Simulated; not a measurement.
TaGe₂P₄:
```
CELL_PARAMETERS angstrom
      3.62131     0.00000     0.00000
     -1.81066     3.13615     0.00000
      0.00000     0.00000    46.00000
ATOMIC_POSITIONS crystal
  P  0.33333 0.66667 0.39510
  Ge 0.66667 0.33333 0.41816
  P  0.66667 0.33333 0.46895
  Ta 0.00000 0.00000 0.50000
  P  0.66667 0.33333 0.53105
  Ge 0.66667 0.33333 0.58184
  P  0.33333 0.66667 0.60490
```
Free-standing layer in the xy plane with vacuum along z and no interaction between images.

Relaxed with PBE. Special points in fractions of this cell's reciprocal vectors: Γ (0.000, 0.000, 0.000); M (0.500, 0.000, 0.000); K (0.333, 0.333, 0.000).

### Question
List the band energies nearest the Fermi level at these points for the unnamed program at the PBE with spin–orbit coupling level (PAW).

### Answer
In eV from the Fermi level; about four levels below and three above (degenerate sets whole), none deeper than 8.9 eV; points with the same levels are listed once.

| k | below | above |
|---|---|---|
| Γ | -0.69 -0.69 -0.55 -0.55 | 0.45 0.45 2.02 2.02 |
| M | -0.78 -0.78 -0.40 -0.40 | 1.34 1.34 1.56 1.56 |
| K | -1.65 -1.63 -1.57 -1.54 | 0.63 1.02 1.31 |

Space group P-6m2 (MA2Z4 (prismatic core, outer Z over the empty site)-type). The layer was typed in or built on a layer type; whether it exists free-standing was not checked. The PBE relaxation kept the symmetry of its start; whether a distortion lowers the energy is not shown. The workflow began spin-polarised and lost its moments. The cell computed holds only one Ta atom, so no antiferromagnetic order was within reach.

Potentials: the later of the program's two PAW sets.
